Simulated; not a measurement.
# Convergence test, Ba3Na

These are results of DFT PBE, scalar-relativistic, plane waves, PAW, not measurements.

```
CELL_PARAMETERS angstrom
6.23259 0.00000 0.00000
0.00000 6.23259 0.00000
0.00000 0.00000 6.23259
ATOMIC_POSITIONS crystal
Na 0.00000 0.00000 0.00000
Ba 0.00000 0.50000 0.50000
Ba 0.50000 0.00000 0.50000
Ba 0.50000 0.50000 0.00000
```

The plane-wave cutoff is 420 eV. The occupation rule is Gaussian smearing, 0.1 eV and the spin treatment is unpolarised.

The atoms stay fixed while the half-step-shifted k-point mesh is varied. ΔE is the energy extrapolated to zero smearing, less that of the reference run (8×8×8 Γ-centred mesh, Gaussian smearing 0.1 eV). The cell isn't necessarily relaxed at this level. Spin–orbit coupling is left out. Pressure is positive in compression.

```csv
shifted mesh,ΔE (meV/atom),P (GPa),irreducible points
2×2×2,138,0.13,1
4×4×4,-6.45,-0.24,4
6×6×6,-0.01,-0.18,10
```

Run times: 3 timed runs behind this (PBE single point; inputs of 4 atoms) needed 0.77 to 2.5 s of wall time each, on 2 threads (processor not recorded). The program was a development build.
